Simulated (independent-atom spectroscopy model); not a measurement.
# X-ray reflectivity of Sn / GaN

Calculated: specular X-ray reflectivity by Parratt recursion with Névot-Croce roughness and Henke factors; no beam divergence or background; θ is the grazing angle of incidence, not 2θ. Photon energy 8047.8 eV; layers from the top.

| layer | density (g/cm³) | thickness (nm) | roughness of its top (nm) |
| --- | --- | --- | --- |
| Sn | 6.22 | 47.7 | 0.56 |
| GaN | 6.15 | substrate | 0.91 |

(θ (°), log₁₀ R): (0.070, -0.02), (0.090, -0.03), (0.110, -0.03), (0.130, -0.04), (0.150, -0.05), (0.170, -0.06), (0.190, -0.07), (0.210, -0.08), (0.230, -0.09), (0.250, -0.11), (0.270, -0.13), (0.290, -0.17), (0.310, -0.23), (0.330, -0.37), (0.350, -0.63), (0.370, -0.83), (0.390, -1.05), (0.410, -1.18), (0.430, -1.32), (0.450, -1.49), (0.470, -1.56), (0.490, -1.65), (0.510, -1.80), (0.530, -1.88), (0.550, -1.92), (0.570, -2.03), (0.590, -2.16), (0.610, -2.19), (0.630, -2.23), (0.650, -2.34), (0.670, -2.45), (0.690, -2.47), (0.710, -2.50), (0.730, -2.60), (0.750, -2.70), (0.770, -2.72), (0.790, -2.74), (0.810, -2.82), (0.830, -2.92), (0.850, -2.96)

The reflectivity stays below one half from 0.33° on. Away from its ends the grid shows no minima deeper than 0.02 in log₁₀ R, and log₁₀ R is -3.0 at 0.85°.
